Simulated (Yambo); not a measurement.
Yambo run on a free-standing MoTe₂ monolayer (symmetry P-6m2, slab cell 16.6 Å high). The wavefunctions are PBE (stringent potentials; pw.x of Quantum ESPRESSO, ONCV potentials, without SOC) ones on a 6×6×1 mesh (31 occupied bands); a = b = 3.4919 Å, c = 16.6000 Å, α = β = 90.00°, γ = 120.00°.

Yambo input:

```
rim_cut
gw0
dyson
el_el_corr
HF_and_locXC
ppa
em1d
rim_w
RandQpts= 1000000
RandGvec= 2 Ry
CUTGeo= "slab z"
EXXRLvcs= 106.6 Ry
VXCRLvcs= 426.4 Ry
Chimod= "HARTREE"
% BndsRnXp
 10 | 138 |
%
NGsBlkXp= 8 Ry
% LongDrXp
 1.0 | 1.0 | 0.0 |
%
RandGvecW= 1000 mRy
PPAPntXp= 27.2114 eV
% GbndRnge
 1 | 138 |
%
GTermKind= "none"
DysSolver= "n"
ExtendOut
% QPkrange
 7 | 7 | 31 | 32 |
%
```

k points by index: 7 = K.

The o-*.qp file then holds:

```
#    K-point    Band    Eo [eV]    E [eV]    E-Eo [eV]    Vxc [eV]    Vnlxc [eV]    Sc|Eo [eV]    Sc|E [eV]    dSc/dw|Eo [eV]    Re(Z)    Im(Z)
#
    7    31    0.000000    0.299288    0.299288    -15.83234    -16.09913    0.679672    0.566080    -10.33443    0.724731    -0.003852
    7    32    1.199216    2.154353    0.955137    -17.03516    -12.89640    -2.808629    -3.183623    -10.67872    0.718144    -0.003995
```
(The two width columns are left out.) Convergence of these settings isn't established.

Geometry relaxed with PBEsol.
